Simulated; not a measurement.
Input

```yaml
crystal:
  lattice:
    - [14.0, 0.0, 0.0]
    - [0.0, 14.4, 0.0]
    - [0.0, 0.0, 14.8]
  atoms:
    - { symbol: Cm, position: [0.5, 0.5, 0.5], spin: 6.0 }
  symmetry: { detect: false, time_reversal: true }
hamiltonian:
  xc: blyp
  pseudopotentials:
    kind: paw
    paw:
      Cm: "pseudopotentials/Cm.paw"
basis:
  ecutwfc: 420
  fft_grid_basis: typed
kpoints:
  mp_grid: { grid: [1, 1, 1], shift: [0, 0, 0] }
magnetization:
  spin_polarized: true
scf:
  occupations: { method: fermi_dirac, width: 0.01 }
```

and its output:

```
Warning: where an SCF of this run starts from atoms to list the orders of its open shells, Cm (site 0, from 0) starts with 6.90 μB on its 5f shell, in the place of the 6.00 μB that the deck gives it: an open f shell starts with all that it can hold by Hund's first rule. To start from spheres of the given moment, type scf.initial_density.shell_occupations: []
Engine: dft, aarch64-unknown-linux-gnu
Pseudopotentials: kind: paw
Pseudopotential: Cm, paw, valence charge 18, recommended cutoff 420 eV (normal) 
Functional definition: BLYP
  parameter beta = 0.0042
  parameter a = 0.04918
  parameter b = 0.132
  parameter c = 0.2533
  parameter d = 0.349
  exchange = b88_x(beta = beta)
  correlation = lyp_c(a = a, b = b, c = c, d = d)
Crystal: 1 atoms, lattice volume = 2983.680 Å³
Basis set: ecut = 420 eV, 58327 PW (Γ), exchange–correlation on 192×200×200 points (8 copies of the dense FFT grid, shifted against one another)
Bands: 16, of which v1, the nominal top of the filled ones, is band 9 counted from 1 (8 counted from 0)
Symmetry: 1 space group operations
k-points: 1
Non-local potential: Cm, projectors of the file, l = 0: 3, l = 1: 2, l = 2: 2, l = 3: 3
PAW form: soft (Blöchl's): semilocal exchange-correlation on the pseudo side does not see the compensation charge
PAW frozen core: Cm, regenerated for the run's functional, and the local potential with it (the file was generated under x = pbe(κ = 0.804, μ = 0.2195149727645171), c = pbe(β = 0.06672455060314922))
PAW one-centre angular grid: Cm, 590 points (default); XC on 64 Gauss nodes
Initial density: superposition of atomic densities (neutral atoms: chi_scale 0, normalization atom)
Starting moments: Σ|m| = 6 μB on 1 of 1 site
Initial wavefunctions: pseudopotential atomic-orbital guess
Functional: x = b88, c = lyp
iter 1 solved again at ethr=1.60e-3 eV; its pass at ethr=3.10e-3 eV (dr2=2.88e-1 eV) is discarded
SCF iter   1: F=—  HF=-16225.873823 eV  |F-HF|=—  |Δ(HF+E_count)|=         —  Δρ=1.79e-3 (↑1.71e-3 ↓1.79e-3)  dr2=2.89e-1  dr2_m=1.70e-2  M=7.415 μB ∫|m|=7.415 μB  β_m=0.30  ethr=1.60e-3  ⟨swp⟩=1.0  Hψ=395  notcnv=0
Mixer restart at iter 1: flushing history
automatic band count: the SCF goes on with 20 bands, as 16 were too few: the levels above may hold too much charge
spin=Collinear: Resta preconditioning applied to the charge; magnetization (m = ρ↑ − ρ↓) channel mixes plain (no charge-response kernel on spin).
SCF iter   2: F=—  HF=-16226.015669 eV  |F-HF|=—  |Δ(HF+E_count)|=   1.42e-1  Δρ=1.27e-3 (↑5.12e-4 ↓1.27e-3)  dr2=4.79e-2  dr2_m=1.32e-2  M=7.379 μB ∫|m|=7.379 μB  β_m=0.41  ethr=1.60e-3  ⟨swp⟩=3.5  Hψ=83  notcnv=0
SCF iter   3: F=—  HF=-16226.174534 eV  |F-HF|=—  |Δ(HF+E_count)|=   1.59e-1  Δρ=1.12e-3 (↑4.60e-4 ↓1.12e-3)  dr2=1.62e-2  dr2_m=1.55e-2  M=7.255 μB ∫|m|=7.255 μB  β_m=0.70  ethr=2.66e-4  ⟨swp⟩=4.0  Hψ=101  notcnv=0
SCF iter   4: F=—  HF=-16226.272048 eV  |F-HF|=—  |Δ(HF+E_count)|=   9.75e-2  Δρ=1.21e-3 (↑7.62e-4 ↓1.21e-3)  dr2=3.18e-2  dr2_m=1.95e-2  M=7.121 μB ∫|m|=7.128 μB  β_m=0.85  ethr=9.01e-5  ⟨swp⟩=2.5  Hψ=77  notcnv=0
SCF iter   5: F=—  HF=-16226.383251 eV  |F-HF|=—  |Δ(HF+E_count)|=         —  Δρ=1.63e-3 (↑3.85e-4 ↓1.63e-3)  dr2=3.46e-2  dr2_m=2.06e-2  M=7.009 μB ∫|m|=7.024 μB  β_m=0.85  ethr=9.01e-5  ⟨swp⟩=3.5  Hψ=93  notcnv=0
Mixer restart at iter 5: flushing history
SCF iter   6: F=—  HF=-16226.507644 eV  |F-HF|=—  |Δ(HF+E_count)|=   1.24e-1  Δρ=1.14e-3 (↑1.05e-3 ↓1.14e-3)  dr2=3.89e-2  dr2_m=2.17e-2  M=6.877 μB ∫|m|=6.902 μB  β_m=0.93  ethr=9.01e-5  ⟨swp⟩=4.0  Hψ=102  notcnv=0
SCF iter   7: F=—  HF=-16226.558860 eV  |F-HF|=—  |Δ(HF+E_count)|=   5.12e-2  Δρ=1.07e-3 (↑7.95e-4 ↓1.07e-3)  dr2=6.35e-2  dr2_m=1.17e-2  M=6.731 μB ∫|m|=6.754 μB  β_m=0.54  ethr=9.01e-5  ⟨swp⟩=3.5  Hψ=102  notcnv=0
SCF iter   8: F=—  HF=-16226.633769 eV  |F-HF|=—  |Δ(HF+E_count)|=   7.49e-2  Δρ=6.51e-4 (↑4.33e-4 ↓6.51e-4)  dr2=4.86e-3  dr2_m=7.22e-3  M=6.567 μB ∫|m|=6.605 μB  β_m=0.98  ethr=9.01e-5  ⟨swp⟩=4.0  Hψ=111  notcnv=0
SCF iter   9: F=—  HF=-16226.676427 eV  |F-HF|=—  |Δ(HF+E_count)|=   4.27e-2  Δρ=5.50e-4 (↑3.01e-4 ↓5.50e-4)  dr2=1.07e-2  dr2_m=3.02e-3  M=6.409 μB ∫|m|=6.452 μB  β_m=0.51  ethr=2.70e-5  ⟨swp⟩=3.5  Hψ=105  notcnv=0  defer=8
SCF iter  10: F=—  HF=-16226.713931 eV  |F-HF|=—  |Δ(HF+E_count)|=   3.75e-2  Δρ=4.03e-4 (↑4.03e-4 ↓2.20e-4)  dr2=3.99e-3  dr2_m=2.13e-3  M=6.234 μB ∫|m|=6.279 μB  β_m=0.70  ethr=2.70e-5  ⟨swp⟩=5.5  Hψ=114  notcnv=0  defer=8
SCF iter  11: F=—  HF=-16226.727198 eV  |F-HF|=—  |Δ(HF+E_count)|=   1.33e-2  Δρ=3.57e-4 (↑3.57e-4 ↓7.75e-5)  dr2=4.10e-3  dr2_m=1.14e-3  M=6.028 μB ∫|m|=6.085 μB  β_m=0.85  ethr=2.22e-5  ⟨swp⟩=5.5  Hψ=139  notcnv=0  defer=4
SCF iter  12: F=—  HF=-16226.733004 eV  |F-HF|=—  |Δ(HF+E_count)|=   5.81e-3  Δρ=1.79e-4 (↑1.79e-4 ↓1.32e-4)  dr2=4.87e-3  dr2_m=1.03e-4  M=6.025 μB ∫|m|=6.077 μB  β_m=0.63  ethr=2.22e-5  ⟨swp⟩=3.5  Hψ=93  notcnv=0  defer=4
SCF iter  13: F=—  HF=-16226.732315 eV  |F-HF|=—  |Δ(HF+E_count)|=   6.90e-4  Δρ=9.63e-5 (↑9.63e-5 ↓3.78e-5)  dr2=4.96e-4  dr2_m=5.60e-5  M=6.018 μB ∫|m|=6.071 μB  β_m=0.54  ethr=2.22e-5  ⟨swp⟩=4.5  Hψ=116  notcnv=0  defer=7
SCF iter  14: F=—  HF=-16226.732379 eV  |F-HF|=—  |Δ(HF+E_count)|=   6.42e-5  Δρ=3.88e-5 (↑3.88e-5 ↓2.19e-5)  dr2=6.04e-5  dr2_m=1.43e-5  M=6.016 μB ∫|m|=6.069 μB  β_m=0.77  ethr=2.76e-6  ⟨swp⟩=3.0  Hψ=69  notcnv=0  defer=8
SCF iter  15: F=—  HF=-16226.732421 eV  |F-HF|=—  |Δ(HF+E_count)|=   4.21e-5  Δρ=1.30e-5 (↑1.30e-5 ↓9.27e-6)  dr2=6.75e-6  dr2_m=2.31e-6  M=6.014 μB ∫|m|=6.067 μB  β_m=0.87  ethr=3.35e-7  ⟨swp⟩=2.5  Hψ=69  notcnv=0  defer=8
SCF iter  16: F=—  HF=-16226.732418 eV  |F-HF|=—  |Δ(HF+E_count)|=   3.17e-6  Δρ=1.41e-5 (↑8.51e-6 ↓1.41e-5)  dr2=9.46e-6  dr2_m=1.67e-6  M=6.009 μB ∫|m|=6.063 μB  β_m=0.87  ethr=3.75e-8  ⟨swp⟩=4.0  Hψ=84  notcnv=0  defer=8
SCF iter  17: F=—  HF=-16226.732433 eV  |F-HF|=—  |Δ(HF+E_count)|=   1.54e-5  Δρ=5.98e-6 (↑4.20e-6 ↓5.98e-6)  dr2=1.88e-6  dr2_m=3.16e-7  M=6.014 μB ∫|m|=6.067 μB  β_m=0.80  ethr=3.75e-8  ⟨swp⟩=3.5  Hψ=78  notcnv=0  defer=8
SCF iter  18: F=—  HF=-16226.732437 eV  |F-HF|=—  |Δ(HF+E_count)|=   3.38e-6  Δρ=1.94e-6 (↑1.24e-6 ↓1.94e-6)  dr2=2.19e-7  dr2_m=3.01e-8  M=6.012 μB ∫|m|=6.066 μB  β_m=0.64  ethr=1.04e-8  ⟨swp⟩=2.0  Hψ=58  notcnv=0  defer=8
SCF iter  19: F=—  HF=-16226.732437 eV  |F-HF|=—  |Δ(HF+E_count)|=   3.14e-7  Δρ=5.09e-7 (↑3.44e-7 ↓5.09e-7)  dr2=1.06e-8  dr2_m=2.97e-9  M=6.012 μB ∫|m|=6.066 μB  β_m=0.69  ethr=1.22e-9  ⟨swp⟩=2.0  Hψ=57  notcnv=0  defer=8
SCF iter  20: F=-16226.732437 eV  HF=-16226.732437 eV  |F-HF|=9.48e-10  |Δ(HF+E_count)|=   3.23e-8  Δρ=2.78e-7 (↑1.19e-7 ↓2.78e-7)  dr2=2.38e-9  dr2_m=6.89e-10  M=6.012 μB ∫|m|=6.066 μB  ethr=5.87e-11  ⟨swp⟩=1.0  Hψ=111  notcnv=0
SCF 1 converged in 20 iterations: F = -16226.732437 eV  dr2 = 2.38e-9
iteration 20: the least curvature of the free energy that was read at this close is 0.001 (0.037 in the run's own bands): near zero (its residual is 0.006), and the free energy falls along no way that was tried (none was if the reading's last walks met no value under 0.05)
SCF converged after 20 iterations
Magnetization: 6.0120 μB (12.0060 up, 5.9940 down)
Absolute magnetization: 6.0657 μB (∫|ρ↑−ρ↓|, with the PAW one-centre terms)
Spin contamination: 0.0088 ħ² per cell (⟨S²⟩ above its minimum at these occupations)
Per-site moments (μB) at R_I (Å): [(6.012185918021386, 5.775)]
Free energy (F): -16226.732437 eV
Harris-Foulkes:  -16226.732437 eV  (|F-HF|=9.48e-10)
Internal energy: -16226.731662 eV  (E = F + TS)
E sigma→0 (E₀):  -16226.732050 eV
Entropy (-TS):   -0.000775 eV (-0.775 meV/atom)
Fermi energy:    -1.068287 eV
--- Per-component energies (eV) ---
  E_band       = -273.372094
  E_kinetic    = 345.511883
  E_local      = -4854.716128  (includes V_loc(G=0)·N_el)
  E_nonlocal   = 821.857050
  E_hartree    = 2050.380369
  E_xc         = -160.941083
  E_vxc        = -172.635815  (∫ρ·V_xc dr)
  E_paw        = -13969.434453  (= ΣΔE_a)
  E_vpaw       = -514.146395  (= ΣTr[D̂ρ^β])
  E_aug_tail   = 0.000001  (compensation charges beyond the density's cutoff)
  E_ewald      = -459.388518
  E_core_change = -0.000783  (= ΣΔE_core)
  E_smearing   = -0.000775  (= −TS)
  E_closure    = 0.000000  (closes the sum)
  Σ components = -16226.732437   (vs F -16226.732437, Δ=0.00e0)
--- Band table (eV) ---
  k-point 0 ↑: bands = ["-53.1002", "-23.6863", "-23.6862", "-23.6862", "-3.9246", "-3.9246", "-3.9246", "-3.8195", "-3.8194", "-3.8194", "-3.7076", "-3.1853", "-1.0106", "-1.0099", "-0.8934", "-0.8932", "-0.8930", "-0.6272", "-0.6232", "-0.6183"]
  k-point 0 ↓: bands = ["-50.0500", "-21.5014", "-21.5014", "-21.5013", "-3.4154", "-1.1194", "-0.7739", "-0.7738", "-0.7737", "-0.5503", "-0.5456", "-0.5398", "-0.4648", "-0.4642", "-0.4639", "-0.4585", "-0.4585", "-0.4585", "-0.4081", "-0.4059"]
```

Launched by

```sh
dft run input.yaml --threads 4 --pin off --max-ram 8192MiB --backend cpu --events-out ev --progress --plain --runs-dir out
```

On 4 threads of Arm Neoverse V1 (shared host) this took about 26 s of wall time and 95 s of CPU time, with 1.8 GiB at the peak.

With an open f shell the SCF can settle in more than one state.
